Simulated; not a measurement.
An unnamed-code run. Input:

Unnamed-code input:
```yaml
crystal:
  lattice:
    - [2.1811219485, -8.4571399649, 0.0]
    - [2.1811219485, 8.4571399649, 0.0]
    - [0.0, 0.0, 4.2688789314]
  atoms:
    - { symbol: La, position: [0.1055547723, 0.8944452277, 0.25] }
    - { symbol: La, position: [0.8944452277, 0.1055547723, 0.75] }
    - { symbol: Si, position: [0.7508980262, 0.2491019738, 0.25] }
    - { symbol: Si, position: [0.2491019738, 0.7508980262, 0.75] }
    - { symbol: Si, position: [0.5362403809, 0.4637596191, 0.75] }
    - { symbol: Si, position: [0.4637596191, 0.5362403809, 0.25] }
    - { symbol: Pt, position: [0.6807026827, 0.3192973173, 0.75] }
    - { symbol: Pt, position: [0.3192973173, 0.6807026827, 0.25] }
kpoints:
  mp_grid: { grid: [10, 10, 10] }
hamiltonian:
  xc: r2scan
  pseudopotentials: { paw: { folder: ./paw }, kind: paw }
scf:
  occupations: { method: gaussian, width: 0.05 }
relax:
  f_tol: 0.01
  max_steps: 60
  cell: { stress_tol: 0.015 }
output: { eigenvalues: true }
```

Output (shortened):

```
Relaxation: its limit of steps is 60 (relax.max_steps)
basis.fft_grid_basis auto: the FFT boxes are laid along the combinations [[1, 1, 0], [0, 1, 0], [0, 0, 1]] of the cell's own vectors, 4.362, 8.734 and 4.269 Å …
Pseudopotentials: kind: paw
Pseudopotential: La, paw, valence charge 11
Pseudopotential: Si, paw, valence charge 4
Pseudopotential: Pt, paw, valence charge 18
Functional definition: r2SCAN
Crystal: 8 atoms, lattice volume = 157.488 Å³
Basis set: ecut = 500 eV, 3983 PW (Γ), FFT grids on a1+a2, a2, a3, exchange–correlation on 128×256×128 points (64 copies of the dense FFT grid, shifted against one another)
Bands: 45, of which v1, the nominal top of the filled ones, is band 37 counted from 1 (36 counted from 0)
Symmetry: 8 space group operations
Space group: Cmcm (ITA 63), of the structure as read, at distance tolerance 5.4e-5 Å
k-points: 186 of 1000
PAW frozen core: La, regenerated for the run's functional
PAW frozen core: Si, regenerated for the run's functional
PAW frozen core: Pt, regenerated for the run's functional
Initial density: superposition of atomic densities (chi_scale 0.1, normalization cell, long waves kept (reshape's long-wave potential 0.28 eV rms))
Initial wavefunctions: pseudopotential atomic-orbital guess
Eigensolver: davidson
Functional: x = r2scan, c = r2scan; τ floored in thin density (d = 2e-4 eV/Å³)
all-band conjugate gradients solve this SCF's bands
SCF 1 converged in 11 iterations: F = -40171.316871 eV  dr2 = 1.75e-8
relax step   1: F+E_penalty+E_count = -40171.31687103 eV  Δ(F+E_penalty+E_count) = +0.000e0 eV  max|allowed force component| = 6.712e-2 eV/Å  Δτ_max = 0.0000 Å  P = +0.002 GPa  Ω = 157.488 Å³  (11 SCF iters, dr2 threshold 1.00e-7 eV, accepted)
density extrapolation: transplant  |δρ|_rms = 4.549e-2 e/Å³  SAD shift = 8.411e-3 e/Å³
Crystal: 8 atoms, lattice volume = 157.592 Å³
Initial density: handed on by an earlier stage of this run
Initial wavefunctions: those handed on with the density
SCF 2 converged in 7 iterations: F = -40171.316080 eV  dr2 = 1.30e-7
relax step   2: F+E_penalty+E_count = -40171.31607993 eV  Δ(F+E_penalty+E_count) = +7.911e-4 eV  max|allowed force component| = 1.086e-1 eV/Å  Δτ_max = 0.0211 Å  P = +0.067 GPa  Ω = 157.592 Å³  energy of the carried Pulay correction = -2.202e-5 eV  (7 SCF …
density extrapolation: transplant  |δρ|_rms = 4.554e-2 e/Å³  SAD shift = 5.208e-3 e/Å³
Crystal: 8 atoms, lattice volume = 157.571 Å³
SCF 3 converged in 11 iterations: F = -40171.317636 eV  dr2 = 1.40e-12
relax step   3: F+E_penalty+E_count = -40171.31763622 eV  Δ(F+E_penalty+E_count) = -7.652e-4 eV  max|allowed force component| = 7.749e-3 eV/Å  Δτ_max = 0.0081 Å  P = +0.002 GPa  Ω = 157.571 Å³  energy of the carried Pulay correction = -1.747e-5 eV  (11 SCF iters, accepted)
density extrapolation: transplant  |δρ|_rms = 4.551e-2 e/Å³  SAD shift = 3.514e-4 e/Å³
Crystal: 8 atoms, lattice volume = 157.571 Å³
SCF 4 converged in 6 iterations: F = -40171.317643 eV  dr2 = 2.92e-10
relax step   4: F+E_penalty+E_count = -40171.31764271 eV  Δ(F+E_penalty+E_count) = -6.493e-6 eV  max|allowed force component| = 1.275e-3 eV/Å  Δτ_max = 0.0005 Å  P = +0.005 GPa  Ω = 157.571 Å³  energy of the carried Pulay correction = -1.757e-5 eV  (6 SCF …
Crystal: 8 atoms, lattice volume = 157.571 Å³
Initial wavefunctions: pseudopotential atomic-orbital guess (no wavefunctions were taken with the density)
SCF 5 converged in 6 iterations: F = -40171.317661 eV  dr2 = 2.87e-12
relax step   5: F+E_penalty+E_count = -40171.31766119 eV  Δ(F+E_penalty+E_count) = -1.848e-5 eV  max|allowed force component| = 1.274e-3 eV/Å  Δτ_max = 0.0000 Å  P = +0.005 GPa  Ω = 157.571 Å³  stress off target by 7.12e-3 GPa  SCF on the basis re-selected at …
SCF converged after 6 iterations
Stability not checked: this state was not tested for a lower state beside it, because too few of the mixer's solves of this state at the end of the SCF gave a …
Free energy (F): -40171.317661 eV
Harris-Foulkes:  -40171.317661 eV  (|F-HF|=2.91e-11)
Internal energy: -40171.314898 eV  (E = F + TS)
E sigma→0 (E₀):  -40171.316280 eV
Entropy (-TS):   -0.002763 eV (-0.345 meV/atom)
Fermi energy:    13.370829 eV
--- Per-component energies (eV) ---
  E_band       = -605.219490
  E_kinetic    = 1733.740648
  E_local      = -6493.149361  (includes V_loc(G=0)·N_el)
  E_nonlocal   = 664.580479
  E_hartree    = 2683.985655
  E_xc         = -927.473833
  E_vxc        = -1128.485258  (∫ρ·V_xc dr)
  E_paw        = -31969.626078  (= ΣΔE_a)
  E_vpaw       = -814.785179  (= ΣTr[D̂ρ^β])
  E_aug_tail   = 0.001482  (compensation charges beyond the density's cutoff)
  E_vtau       = 64.906341  (kinetic-family band-sum trace: ∫τ·v_τ [+ j·A + Jᵃ·Aᵃ] dr)
  E_ewald      = -5862.741370
  E_core_change = -0.632520  (= ΣΔE_core)
  E_smearing   = -0.002763  (= −TS)
  E_closure    =  0.000000  (closes the sum)
  Σ components = -40171.317661   (vs F -40171.317661, Δ=0.00e0)
--- Forces (eV/Å), atoms counted from 1 ---
  atom   1  La     0.00000000     0.00065339     0.00000000
  atom   2  La     0.00000000    -0.00065339     0.00000000
  atom   3  Si     0.00000000     0.00088848     0.00000000
  atom   4  Si     0.00000000    -0.00088848     0.00000000
  atom   5  Si     0.00000000    -0.00127400     0.00000000
  atom   6  Si     0.00000000     0.00127400     0.00000000
  atom   7  Pt     0.00000000     0.00027701     0.00000000
  atom   8  Pt     0.00000000    -0.00027701     0.00000000
  max |Σ_I F_I| component: 0.00e0 eV/Å
--- Stress (GPa, compression-positive) ---
        0.002137       0.000000       0.000000
        0.000000       0.006887       0.000000
        0.000000       0.000000       0.007117
  P = ⅓ Tr σ = 0.0054 GPa (0.054 kbar)
  The stress holds the Pulay correction. Without it, at fixed plane waves, as pw.x and ABINIT print it: P = -0.0285 GPa
  The stress includes an estimate of the error left by incomplete SCF convergence (largest component  0.0000 GPa …
--- Band table (eV; the first three rows and the last of 186) ---
  k-point 0: bands = ["-87.9678", "-87.9676", "-41.5075", "-41.5068", "-41.5034", "-41.5033", "-41.5011", "-41.4979", "-20.1379", "-20.1147", "-3.8648", "-3.4788", "-3.4336", "-3.3815", "-3.3797", "-3.3123", "1.6664", "3.5198", "5.4094", "6.0431", "7.2047", …
  k-point 1: bands = ["-87.9677", "-87.9676", "-41.5074", "-41.5067", "-41.5036", "-41.5035", "-41.5010", "-41.4981", "-20.1357", "-20.1137", "-3.8480", "-3.4940", "-3.4299", "-3.3998", "-3.3803", "-3.3528", "1.7663", "3.5707", "5.3345", "6.0763", "7.1783", …
  k-point 2: bands = ["-87.9677", "-87.9676", "-41.5073", "-41.5064", "-41.5042", "-41.5037", "-41.5007", "-41.4985", "-20.1297", "-20.1110", "-3.8021", "-3.5541", "-3.4542", "-3.4330", "-3.4198", "-3.3776", "2.0494", "3.7255", "5.0665", "6.1524", "7.1672", …
  k-point 185: bands = ["-87.9677", "-87.9677", "-41.5062", "-41.5062", "-41.5050", "-41.5050", "-41.4999", "-41.4999", "-20.1090", "-20.1090", "-3.7896", "-3.7896", "-3.5064", "-3.5064", "-3.3818", "-3.3818", "3.5535", "3.5535", "4.9077", "4.9077", "7.7057", …
  band table: 45 of 45 bands, residual norms ≤ 1.0e-3 eV
--- Relaxed structure (4 steps of the walk, 3 accepted, 1 SCFs on fresh bases) ---
  F+E_penalty+E_count = -40171.31766119 eV   max|allowed force component| = 1.274e-3 eV/Å   (the final SCF, on the basis selected at the relaxed cell)
to start a new deck from the relaxed geometry:
  cell:  # Å, volume = 157.5711 Å³
    - [2.1821975815435875, -8.45636729877792, 0.0]
    - [2.1821975815435875, 8.45636729877792, 0.0]
    - [0.0, 0.0, 4.269416589562563]
  atoms:
    - { symbol: La, position: [0.10602880453528546, 0.8939711954647145, 0.25] }
    - { symbol: La, position: [0.8939711954647145, 0.10602880453528546, 0.75] }
    - { symbol: Si, position: [0.7508333712951734, 0.2491666287048267, 0.25] }
    - { symbol: Si, position: [0.2491666287048267, 0.7508333712951734, 0.75] }
    - { symbol: Si, position: [0.5364598303760694, 0.4635401696239306, 0.75] }
    - { symbol: Si, position: [0.4635401696239306, 0.5364598303760694, 0.25] }
    - { symbol: Pt, position: [0.6807291765471064, 0.3192708234528936, 0.75] }
    - { symbol: Pt, position: [0.3192708234528936, 0.6807291765471064, 0.25] }
```

Cost: around 21 core-minutes (rough) on shared cores.

The workflow started from a Materials Project entry (that database holds measured and hypothetical structures alike); the Crystallography Open Database copy checked does not list it. Its standing as an ambient phase is unchecked. Symmetry was held in the r²SCAN relaxation; whether a distortion lowers the energy is not shown. The run is not spin-polarised. Spin–orbit coupling is left out wherever it is not named.

Potentials: the earlier of the program's two PAW sets. The files were generated under PBE; for other functionals the program regenerates the frozen cores, and for LDA and PBEsol the local potential too.

The unnamed code is a plane-wave DFT program.
